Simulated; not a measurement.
YPd3:
Space group Pm-3m (No. 221); a = b = c = 4.1282 Å, α = β = γ = 90.00°

| atom | site | symmetry | x | y | z |
|---|---|---|---|---|---|
| Y | 1a | m-3m | 0.0000 | 0.0000 | 0.0000 |
| Pd | 3c | 4/mm.m | 0.0000 | 0.5000 | 0.5000 |

This is the PBE-relaxed structure.

All from DFT-PBE with PAW potentials, unless another level is named. Estimate the formation energy from the elements (no fitted shifts).

-0.86 eV/atom.

Predict the density of states at the Fermi level.

0.41 states/eV per atom (mean over ±0.08 eV).

The workflow started from an entry of the Crystallography Open Database (COD). Whether it is the stable phase at ambient conditions was not checked. The PBE relaxation kept the symmetry of its start; whether a distortion lowers the energy is not shown. The run is not spin-polarised. The references are the lowest solids computed at this level, not always the standard phases. Scalar-relativistic: spin–orbit coupling is off unless named, which matters more the heavier the elements.

Potentials: the later of the program's two PAW sets.
